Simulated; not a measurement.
Input file for the program:

Input:
```yaml
crystal:
  lattice:
    - [0.0, 1.9300776488, 1.9300776488]
    - [1.9300776488, 0.0, 1.9300776488]
    - [1.9300776488, 1.9300776488, 0.0]
  atoms:
    - { symbol: Zn, position: [0.0, 0.0, 0.0] }
kpoints:
  mp_grid: { grid: [18, 18, 18] }
hamiltonian:
  xc: r2scan
  pseudopotentials: { kind: paw }
scf:
  occupations: { method: gaussian, width: 0.1 }
relax:
  f_tol: 0.01
  max_steps: 60
  cell: { stress_tol: 0.015 }
output: { eigenvalues: true }
```

Output (shortened):

```
Pseudopotential: Zn, paw, valence charge 12
Functional definition: r2SCAN
Crystal: 1 atoms, lattice volume = 14.380 Å³
Basis set: ecut = 500 eV, 339 PW (Γ), exchange–correlation on 80×80×80 points (64 copies of the dense FFT grid, shifted against one another)
Bands: 10, of which v1, the nominal top of the filled ones, is band 6 counted from 1 (5 counted from 0)
Symmetry: 48 space group operations
Space group: Fm-3m (ITA 225), of the structure as read, at distance tolerance 2.4e-5 Å
k-points: 195 of 5832
SCF iter   1: F=—  HF=-3325.647762 eV  |F-HF|=—  |Δ(HF+E_count)|=         —  Δρ=2.40e-2  dr2=4.10e-2  dr2_τ=1.09e-3  ethr=1.77e-3  ⟨swp⟩=5.1  Hψ=13769  notcnv=0
preconditioner: auto → none
SCF iter   2: F=—  HF=-3325.643576 eV  |F-HF|=—  |Δ(HF+E_count)|=   4.19e-3  Δρ=8.81e-3  dr2=7.00e-3  dr2_τ=2.22e-4  ethr=3.42e-4  ⟨swp⟩=2.3  Hψ=5512  notcnv=0  defer=9
SCF iter   3: F=—  HF=-3325.638200 eV  |F-HF|=—  |Δ(HF+E_count)|=   5.38e-3  Δρ=2.65e-3  dr2=3.70e-4  dr2_τ=2.30e-6  ethr=5.84e-5  ⟨swp⟩=2.0  Hψ=3823  notcnv=0  defer=9
SCF iter   4: F=—  HF=-3325.638344 eV  |F-HF|=—  |Δ(HF+E_count)|=   1.43e-4  Δρ=3.14e-4  dr2=6.03e-6  dr2_τ=9.16e-8  ethr=3.08e-6  ⟨swp⟩=1.6  Hψ=3273  notcnv=0  defer=9
SCF iter   5: F=—  HF=-3325.638345 eV  |F-HF|=—  |Δ(HF+E_count)|=   1.67e-6  Δρ=8.68e-5  dr2=6.57e-7  dr2_τ=4.30e-9  ethr=5.02e-8  ⟨swp⟩=2.0  Hψ=3107  notcnv=0  defer=9
SCF iter   6: F=-3325.638347 eV  HF=-3325.638347 eV  |F-HF|=5.85e-9  |Δ(HF+E_count)|=   1.61e-6  Δρ=5.41e-6  dr2=2.82e-9  dr2_τ=8.69e-11  ethr=8.33e-10  ⟨swp⟩=7.2  Hψ=11001  notcnv=0
SCF 1 converged in 6 iterations: F = -3325.638347 eV  dr2 = 2.82e-9
relax step   1: F+E_penalty+E_count = -3325.63834697 eV  Δ(F+E_penalty+E_count) = +0.000e0 eV  max|allowed force component| = 0.000e0 eV/Å  Δτ_max = 0.0000 Å  P = -0.581 GPa  Ω = 14.380 Å³  (6 SCF iters, dr2 threshold 1.00e-7 eV, accepted)
Crystal: 1 atoms, lattice volume = 14.313 Å³
iter 1 solved again at ethr=2.04e-7 eV; its pass at ethr=3.10e-3 eV (dr2=2.45e-5 eV) is discarded
SCF iter   1: F=—  HF=-3325.638383 eV  |F-HF|=—  |Δ(HF+E_count)|=         —  Δρ=5.30e-4  dr2=2.57e-5  dr2_τ=3.40e-5  ethr=2.04e-7  ⟨swp⟩=2.2  Hψ=17435  notcnv=0
preconditioner: auto → none
SCF iter   2: F=—  HF=-3325.638528 eV  |F-HF|=—  |Δ(HF+E_count)|=   1.45e-4  Δρ=2.38e-4  dr2=3.63e-6  dr2_τ=9.43e-8  ethr=2.04e-7  ⟨swp⟩=2.0  Hψ=3122  notcnv=0
SCF iter   3: F=—  HF=-3325.638525 eV  |F-HF|=—  |Δ(HF+E_count)|=   3.03e-6  Δρ=4.57e-5  dr2=2.60e-7  dr2_τ=1.28e-9  ethr=3.03e-8  ⟨swp⟩=2.0  Hψ=3062  notcnv=0
SCF iter   4: F=-3325.638525 eV  HF=-3325.638525 eV  |F-HF|=9.32e-9  |Δ(HF+E_count)|=   1.06e-8  Δρ=1.25e-5  dr2=1.90e-8  dr2_τ=8.45e-10  ethr=8.33e-10  ⟨swp⟩=5.9  Hψ=10685  notcnv=0
SCF 2 converged in 4 iterations: F = -3325.638525 eV  dr2 = 1.90e-8
relax step   2: F+E_penalty+E_count = -3325.63852488 eV  Δ(F+E_penalty+E_count) = -1.779e-4 eV  max|allowed force component| = 0.000e0 eV/Å  Δτ_max = 0.0000 Å  P = -0.189 GPa  Ω = 14.313 Å³  energy of the carried Pulay correction = +1.774e-5 eV  (4 SCF iters, …
Crystal: 1 atoms, lattice volume = 14.281 Å³
iter 1 solved again at ethr=5.24e-8 eV; its pass at ethr=3.10e-3 eV (dr2=6.29e-6 eV) is discarded
SCF iter   1: F=—  HF=-3325.638520 eV  |F-HF|=—  |Δ(HF+E_count)|=         —  Δρ=2.65e-4  dr2=6.58e-6  dr2_τ=7.83e-6  ethr=5.24e-8  ⟨swp⟩=2.2  Hψ=17407  notcnv=0
preconditioner: auto → none
SCF iter   2: F=—  HF=-3325.638552 eV  |F-HF|=—  |Δ(HF+E_count)|=   3.30e-5  Δρ=1.25e-4  dr2=9.61e-7  dr2_τ=2.49e-8  ethr=5.24e-8  ⟨swp⟩=2.0  Hψ=3122  notcnv=0
SCF iter   3: F=-3325.638552 eV  HF=-3325.638552 eV  |F-HF|=6.47e-9  |Δ(HF+E_count)|=   7.53e-7  Δρ=2.50e-5  dr2=7.49e-8  dr2_τ=4.68e-10  ethr=7.46e-10  ⟨swp⟩=4.4  Hψ=10428  notcnv=0
SCF 3 converged in 3 iterations: F = -3325.638552 eV  dr2 = 7.49e-8
relax step   3: F+E_penalty+E_count = -3325.63855172 eV  Δ(F+E_penalty+E_count) = -2.684e-5 eV  max|allowed force component| = 0.000e0 eV/Å  Δτ_max = 0.0000 Å  P = +0.003 GPa  Ω = 14.281 Å³  energy of the carried Pulay correction = +2.627e-5 eV  (3 SCF iters, …
Crystal: 1 atoms, lattice volume = 14.281 Å³
iter 1 solved again at ethr=2.01e-9 eV; its pass at ethr=3.10e-3 eV (dr2=2.42e-7 eV) is discarded
SCF iter   1: F=—  HF=-3325.638528 eV  |F-HF|=—  |Δ(HF+E_count)|=         —  Δρ=2.69e-5  dr2=8.95e-8  dr2_τ=2.41e-9  ethr=2.01e-9  ⟨swp⟩=4.3  Hψ=20545  notcnv=0
preconditioner: auto → none
SCF iter   2: F=—  HF=-3325.638528 eV  |F-HF|=—  |Δ(HF+E_count)|=   9.27e-9  Δρ=1.30e-5  dr2=2.01e-8  dr2_τ=1.68e-10  ethr=7.46e-10  ⟨swp⟩=2.4  Hψ=3099  notcnv=0
SCF iter   3: F=—  HF=-3325.638528 eV  |F-HF|=—  |Δ(HF+E_count)|=   1.27e-8  Δρ=6.48e-6  dr2=2.34e-9  dr2_τ=2.54e-11  ethr=1.67e-10  ⟨swp⟩=2.0  Hψ=3122  notcnv=0
SCF iter   4: F=—  HF=-3325.638528 eV  |F-HF|=—  |Δ(HF+E_count)|=  8.80e-10  Δρ=1.71e-6  dr2=3.28e-10  dr2_τ=9.66e-12  ethr=1.95e-11  ⟨swp⟩=2.0  Hψ=3121  notcnv=0
SCF iter   5: F=—  HF=-3325.638528 eV  |F-HF|=—  |Δ(HF+E_count)|=  5.18e-10  Δρ=7.50e-7  dr2=5.71e-11  dr2_τ=8.29e-13  ethr=2.73e-12  ⟨swp⟩=2.0  Hψ=3121  notcnv=0
SCF iter   6: F=—  HF=-3325.638528 eV  |F-HF|=—  |Δ(HF+E_count)|=  1.55e-10  Δρ=1.74e-7  dr2=3.24e-12  dr2_τ=4.42e-14  ethr=4.76e-13 (applied; sched 1.00e-12)  ⟨swp⟩=2.0  Hψ=3125  notcnv=0
SCF iter   7: F=-3325.638528 eV  HF=-3325.638528 eV  |F-HF|=4.55e-13  |Δ(HF+E_count)|=  7.28e-12  Δρ=2.19e-8  dr2=5.69e-14  dr2_τ=5.96e-16  ethr=1.00e-12  ⟨swp⟩=5.4  Hψ=7630  notcnv=0
SCF 4 converged in 7 iterations: F = -3325.638528 eV  dr2 = 5.69e-14
relax step   4: F+E_penalty+E_count = -3325.63852768 eV  Δ(F+E_penalty+E_count) = +2.404e-5 eV  max|allowed force component| = 0.000e0 eV/Å  Δτ_max = 0.0000 Å  P = +0.001 GPa  Ω = 14.281 Å³  stress off target by 7.85e-4 GPa  SCF on the basis re-selected at …
basis re-selected at this cell: Δ(F+E_penalty+E_count) = +2.404e-5 eV, ΔP = -0.003 GPa vs the last step
SCF converged after 7 iterations
Free energy (F): -3325.638528 eV
Harris-Foulkes:  -3325.638528 eV  (|F-HF|=4.55e-13)
Internal energy: -3325.636920 eV  (E = F + TS)
E sigma→0 (E₀):  -3325.637724 eV
Entropy (-TS):   -0.001608 eV (-1.608 meV/atom)
Fermi energy:    11.793847 eV
--- Per-component energies (eV) ---
  E_band       = 53.755843
  E_kinetic    = 130.806633
  E_local      = -1494.448266  (includes V_loc(G=0)·N_el)
  E_nonlocal   = 613.623340
  E_hartree    = 629.586979
  E_xc         = -124.779705
  E_vxc        = -55.097957  (∫ρ·V_xc dr)
  E_paw        = -1846.001390  (= ΣΔE_a)
  E_vpaw       = -403.529155  (= ΣTr[D̂ρ^β])
  E_aug_tail   = -0.000059  (compensation charges beyond the density's cutoff)
  E_vtau       = 3.227339  (kinetic-family band-sum trace: ∫τ·v_τ [+ j·A + Jᵃ·Aᵃ] dr)
  E_ewald      = -1234.241834
  E_core_change = -0.182619  (= ΣΔE_core)
  E_smearing   = -0.001608  (= −TS)
  E_closure    = 0.000000  (closes the sum)
  Σ components = -3325.638528   (vs F -3325.638528, Δ=0.00e0)
  [band-id]    e_kinetic+e_local+e_nonlocal+2·e_hartree+e_vxc+e_vpaw+e_augmentation_tail+e_vtau = 53.755835   (vs E_band 53.755843, Δ=-8.56e-6)
--- Forces (eV/Å), atoms counted from 1 ---
  atom   1  Zn     0.00000000     0.00000000     0.00000000
  max |Σ_I F_I| component: 0.0 eV/Å
--- Stress (GPa, compression-positive) ---
        0.000785       0.000000       0.000000
        0.000000       0.000785       0.000000
        0.000000       0.000000       0.000785
  P = ⅓ Tr σ = 0.0008 GPa (0.008 kbar)
--- Band table (eV; the first three rows and the last of 195) ---
  k-point 0: bands = ["0.4849", "3.7609", "3.7609", "3.7609", "4.1921", "4.1921", "31.5452", "31.9661", "31.9661", "31.9661"]
  k-point 1: bands = ["0.5869", "3.7511", "3.7730", "3.7730", "4.1883", "4.1883", "29.7481", "31.5600", "31.5600", "31.6475"]
  k-point 2: bands = ["0.8887", "3.7277", "3.8045", "3.8045", "4.1815", "4.1815", "26.8326", "30.8450", "30.8450", "31.5491"]
  k-point 194: bands = ["3.3231", "3.5013", "3.7493", "4.2255", "4.5970", "13.5030", "14.9067", "15.4505", "16.4521", "33.9133"]
--- Relaxed structure (3 steps of the walk, 3 accepted, 1 SCFs on fresh bases) ---
  F+E_penalty+E_count = -3325.63852768 eV   max|allowed force component| = 0.000e0 eV/Å   (the final SCF, on the basis selected at the relaxed cell)
  cell:  # Å, volume = 14.2814 Å³
    - [0.0, 1.9256631229557428, 1.9256631229557428]
    - [1.9256631229557428, 0.0, 1.9256631229557428]
    - [1.9256631229557428, 1.9256631229557428, 0.0]
  atoms:
    - { symbol: Zn, position: [0.0, 0.0, 0.0] }
```

Cost: very roughly 17 core-seconds on shared cores.

The workflow started from a Materials Project entry (that database holds measured and hypothetical structures alike); the Crystallography Open Database copy checked does not list it. It is not the phase usual at ambient conditions (space group No. 194). The r²SCAN relaxation kept the symmetry of its start; its stability against distortions is not shown here.

Potentials: the later of the program's two PAW sets.

The program is a plane-wave DFT code.
